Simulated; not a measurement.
GeTe:
```
GeTe
1.0
    2.11325     1.22009     3.64703
   -2.11325     1.22009     3.64703
    0.00000    -2.44017     3.64703
Ge Te
1 1
Cartesian
  0.00000   0.00000   2.55897
  0.00000   0.00000   8.38213
```

Relaxed with PBE. Special points in fractions of this cell's reciprocal vectors: Γ (0.000, 0.000, 0.000); T (0.500, 0.500, 0.500); H2 (0.759, 0.241, 0.500); H0 (0.500, -0.241, 0.241); L (0.500, 0.000, 0.000); S0 (0.371, -0.371, 0.000); S2 (0.629, 0.000, 0.371); F (0.500, 0.000, 0.500).

### Question
List the band energies nearest the valence-band maximum at these points for the unnamed program at the PBE with spin–orbit coupling level (PAW).

### Answer
In eV from the valence-band maximum; about four levels below and three above (degenerate sets whole), none deeper than 8.9 eV; points with the same levels are listed once.

```csv
k,below,above
Γ,-1.54 -1.54 -1.45 -1.45,2.51 2.51 3.10 3.10
T,-1.17 -1.17 -0.42 -0.42,0.71 0.71 0.88 0.88
H2,-4.54 -4.42 -0.80 -0.70,1.20 1.20 4.99
L,-1.61 -1.61 -0.29 -0.29,0.45 0.45 0.71 0.71
S0,-3.17 -2.93 -2.61 -2.42,2.85 3.16 3.40
F,-3.59 -3.59 -3.23 -3.23,2.20 2.20 5.00 5.00
```

Space group R3m. Symmetry was held in the PBE relaxation; of distortions, only those at the zone centre were tested.

Potentials: the later of the program's two PAW sets.
